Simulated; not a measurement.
V2OSTe:
```
CELL_PARAMETERS angstrom
      3.91070     0.00000     0.00000
      0.00000     3.91070     0.00000
      0.00000     0.00000    33.00000
ATOMIC_POSITIONS crystal
  O  0.00000 0.00000 0.48799
  V  0.50000 0.00000 0.49274
  V  0.00000 0.50000 0.49274
  Te 0.50000 0.50000 0.55286
  S  0.50000 0.50000 0.44714
```
The run is spin-polarised; directions of the spins, atom by atom: 0 ↑ ↓ 0 0.
The layer is periodic in x and y and isolated along z.

Relaxed with r²SCAN+D4.

All from r²SCAN+D4 in a plane-wave PAW code, unless another level is named. Give the electronic character.

metallic.

Give the work function.

The two faces differ: 5.05 eV to the vacuum level that is lower in energy, 6.05 eV to the higher one.

Space group P4mm (V2Se2O-type). The layer was typed in or built on a layer type; whether it exists free-standing was not checked. Symmetry was held in the r²SCAN+D4 relaxation, as lowered by the spin order; its stability against distortions is not shown here. The final state is antiferromagnetic, chosen from 5 collinear starts compared on coarse meshes (ties went to the first, and starts can fall back to one state), not a proven ground state. Other orbital occupations within this spin state were not tried. No Hubbard U is applied. The compound may be a true metal, but semilocal functionals without U, or a wrong spin order, can also close a gap. Spin–orbit coupling is left out wherever it is not named.

Potentials: the later of the program's two PAW sets.
